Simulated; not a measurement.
Relaxed candidate structures of PbSe:

A. F-43m (No. 216), cF8, zinc blende type; a = b = c = 6.845 Å, α = β = γ = 90.00°; Se 4c (0.250, 0.250, 0.250); Pb 4a (0.000, 0.000, 0.000)

B. P-6m2 (No. 187), hP2, AFLOW prototype AB_hP2_187_d_a (B_h, as in WC); a = 4.192 Å, b = 4.192 Å, c = 3.920 Å, α = 90.00°, β = 90.00°, γ = 120.00°; Pb 1a (0.000, 0.000, 0.000); Se 1d (0.333, 0.667, 0.500)

C. P4₂/mmc (No. 131), tP4; a = b = 4.1940 Å, c = 8.2457 Å, α = β = γ = 90.00°; Pb 2c (0.000, 0.500, 0.000); Se 2e (0.000, 0.000, 0.250)

D. Pnma (No. 62), oP8; a = 7.7021 Å, b = 4.2218 Å, c = 7.3949 Å, α = β = γ = 90.00°; Pb 4c (0.229, 0.250, 0.418); Se 4c (0.004, 0.750, 0.256)

E. Fm-3m (No. 225), cF8, rock salt type; a = b = c = 6.1776 Å, α = β = γ = 90.00°; Se 4b (0.500, 0.500, 0.500); Pb 4a (0.000, 0.000, 0.000)

F. Cmmm (No. 65), oS8; a = 7.7506 Å, b = 10.5469 Å, c = 3.9888 Å, α = 90.00°, β = 90.00°, γ = 90.00°; Pb 4j (0.500, 0.333, 0.500); Se 4e (0.250, 0.250, 0.000)

**Question.** Put the candidates in order of energy per atom, lowest first, for r2SCAN (plane waves to 500 eV, PAW, scalar-relativistic).

**Answer.** E (reference, the lowest among the structures calculated here), D (+95 meV/atom), B (+0.13 eV/atom), A (+246 meV/atom), F (+0.36 eV/atom), C (+0.46 eV/atom)

**Question.** Which candidates are metallic at this level, and what gaps do the others have?

**Answer.** No gap: B, C, F. A: 0.80 eV (no spin-orbit coupling); D: 0.41 eV (no spin-orbit coupling); E: 0.67 eV (no spin-orbit coupling; the Γ-centred 9×9×9 mesh misses the L point, where rock salt PbSe has its band edges, so this gap may be well too wide).

Probably no minimum, since a slightly shaken restart fell lower: P4₂/mmc, tP4 (by 0.36 eV/atom, to Pnma). Each run could gain symmetry but not lose that of its start, so entries can be saddle points. From databases, or of a type measured for this composition: Fm-3m, cF8, rock salt type; the others are generated cells (placed on structure types, drawn at random, substituted or restacked) that were not matched to a known phase here. Static energies at zero pressure. No spin polarisation in the result. Spin-orbit coupling is missing; with elements this heavy it can move band edges by tenths of an eV or more.
